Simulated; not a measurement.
Here is the system:

HfO2:
```
CELL_PARAMETERS angstrom
      5.52702     0.00000     0.00000
      0.00000     3.29377     0.00000
      0.00000     0.00000     6.45304
ATOMIC_POSITIONS crystal
  Hf 0.75318 0.25000 0.11130
  Hf 0.24682 0.75000 0.88870
  Hf 0.74682 0.75000 0.61130
  Hf 0.25318 0.25000 0.38870
  O  0.97639 0.75000 0.33944
  O  0.02361 0.25000 0.66056
  O  0.52361 0.25000 0.83944
  O  0.47639 0.75000 0.16056
  O  0.85965 0.75000 0.92544
  O  0.14035 0.25000 0.07456
  O  0.64035 0.25000 0.42544
  O  0.35965 0.75000 0.57456
```

This is the PBEsol-relaxed structure. Cartesian axes are those of the cell as given.

All from PBEsol (plane waves, PAW), unless another level is named. Predict the Born charges (a third of the trace).

Hf +5.00, O -2.52 to -2.48 e.

What about the electronic dielectric constant ε∞ (DFPT)?

5.83 (xx), 5.70 (yy), 5.81 (zz).

Space group Pnma. The workflow started from a Materials Project entry (that database holds measured and hypothetical structures alike); the Crystallography Open Database copy checked does not list it. It is not the phase usual at ambient conditions (space group No. 14, 29). The PBEsol relaxation kept the symmetry of its start; whether a distortion lowers the energy is not shown. The run is not spin-polarised. Spin–orbit coupling is left out wherever it is not named.

Potentials: the later of the program's two PAW sets.
